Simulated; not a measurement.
# Relaxing RbSn

Computed with DFT r2SCAN, scalar-relativistic, plane waves, PAW. Run with 500 eV cutoff, 10×10×10 k-mesh, Gaussian smearing of 0.10 eV, no spin polarisation.

What was changed in LiPb: Li → Rb, Pb → Sn on all its sites, cell and atoms relaxed.

Command:

```bash
dft run input.yaml --threads 1 --pin off --max-ram 2560MiB --backend cpu --events-out ev --progress --plain --runs-dir out
```

Input:

```yaml
crystal:
  lattice:
    - [4.2712995799, 0.0, 0.0]
    - [0.0, 4.2712995799, 0.0]
    - [0.0, 0.0, 4.2712995799]
  atoms:
    - { symbol: Rb, position: [0.5, 0.5, 0.5] }
    - { symbol: Sn, position: [0.0, 0.0, 0.0] }
basis:
  ecutwfc: 500
kpoints:
  mp_grid: { grid: [10, 10, 10] }
hamiltonian:
  xc: r2scan
scf:
  occupations: { method: gaussian, width: 0.1 }
output:
  forces: true
  stress: true
  eigenvalues: true
relax:
  adjacent_minimum: "off"
  f_tol: 0.01
  max_steps: 60
  cell: { stress_tol: 0.1 }
```

F is the free energy. Steps run on the plane waves of an earlier cell, but the last one, and at times one on the way, on a freshly chosen basis, so a repeated geometry can differ a little in energy.

Steps:

```json
{"step": "1", "F − F(1) (eV)": "0.0000", "largest force component (eV/Å)": "0.000", "V (Å³/atom)": "38.963", "P (GPa)": "0.33"}
{"step": "2", "F − F(1) (eV)": "-0.0010", "largest force component (eV/Å)": "0.000", "V (Å³/atom)": "39.300", "P (GPa)": "0.17"}
{"step": "3", "F − F(1) (eV)": "-0.0014", "largest force component (eV/Å)": "0.000", "V (Å³/atom)": "39.686", "P (GPa)": "0.01"}
{"step": "4", "F − F(1) (eV)": "-0.0015", "largest force component (eV/Å)": "0.000", "V (Å³/atom)": "39.686", "P (GPa)": "0.01"}
```

Relaxed structure:

```yaml
crystal:
  lattice:
    - [4.29756, 0.00000, 0.00000]
    - [0.00000, 4.29756, 0.00000]
    - [0.00000, 0.00000, 4.29756]
  atoms:
    - { symbol: Rb, position: [0.50000, 0.50000, 0.50000] }
    - { symbol: Sn, position: [0.00000, 0.00000, 0.00000] }
```

It takes space group Pm-3m (No. 221, cubic). Conventional cell: a = 4.298 Å, b = 4.298 Å, c = 4.298 Å, α = 90.00°, β = 90.00°, γ = 90.00°. Around Rb (site symmetry m-3m) lie 8 Sn at 3.72 Å. Around Sn (site symmetry m-3m) lie 8 Rb at 3.72 Å.

The run converged. Time: 43 s on 1 thread of Arm Neoverse V1, on a shared host, peak memory 0.52 GiB.